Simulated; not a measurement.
An input:

Input:
```yaml
crystal:
  lattice:
    - [-2.2066541874, 3.1034471552, 6.6142922601]
    - [2.2066541874, -3.1034471552, 6.6142922601]
    - [2.2066541874, 3.1034471552, -6.6142922601]
  atoms:
    - { symbol: In, position: [0.0, 0.0, 0.0] }
    - { symbol: In, position: [0.6592479881, 0.6592479881, 0.0] }
    - { symbol: In, position: [0.3407520119, 0.3407520119, 0.0] }
    - { symbol: Sb, position: [0.5, 0.0, 0.5] }
    - { symbol: Te, position: [0.1721929167, 0.6721929167, 0.5] }
    - { symbol: Te, position: [0.8278070833, 0.3278070833, 0.5] }
kpoints:
  mp_grid: { grid: [11, 11, 11] }
  band_path:
    path:
      - [[0.0, 0.0, 0.0], [0.5, 0.5, -0.5], [0.2778254249, 0.7221745751, -0.2778254249]]  # Γ-X-F_2
      - [[-0.2778254249, 0.2778254249, 0.2778254249], [0.0, 0.0, 0.0], [0.3050379129, -0.3050379129, 0.3050379129]]  # Σ_0-Γ-Y_0
      - [[0.6949620871, 0.3050379129, -0.3050379129], [0.5, 0.5, -0.5]]  # U_0-X
      - [[0.0, 0.0, 0.0], [0.0, 0.5, 0.0], [0.25, 0.25, 0.25], [0.5, 0.0, 0.0], [0.0, 0.0, 0.0], [0.0, 0.0, 0.5], [0.25, 0.25, 0.25]]  # Γ-R-W-S-Γ-T-W
    npoints: 10
basis: { xc_grid: 2 }
hamiltonian:
  xc: pbe
  pseudopotentials: { kind: paw }
scf:
  n_extra_bands: 12
  convergence: { dr2_threshold: 0.0000000001 }
  occupations: { method: gaussian, width: 0.05 }
checkpoint: { write: metal.run }
output:
  forces: true
  stress: true
  eigenvalues: true
  cutoff_correction: 700 eV
  dos:
    e_range: [-15.0, 12.0]
    de: 0.05
    nscf_kmesh: { grid: [17, 17, 17] }
    projected: { site_lists: { cell: [In, Sb, Te] } }
```

Task: How many symmetry operations and irreducible k-points will the run report?

Result: 8 operations, 216 of 1331 k-points.

Task: With a cutoff of 420 eV, how many plane waves at Γ?

Result: 3595.

It took about 11 core-minutes (a rough figure) on shared server cores.

Space group Immm. The first step of the workflow began from a Materials Project structure, measured or hypothetical; the Crystallography Open Database copy checked does not list it. Whether it is the stable phase at ambient conditions was not checked. Symmetry was held in the PBE relaxation; its stability against distortions is not shown here. Spin–orbit coupling is left out wherever it is not named.

Potentials: the later of the program's two PAW sets.

The program is a plane-wave DFT code.
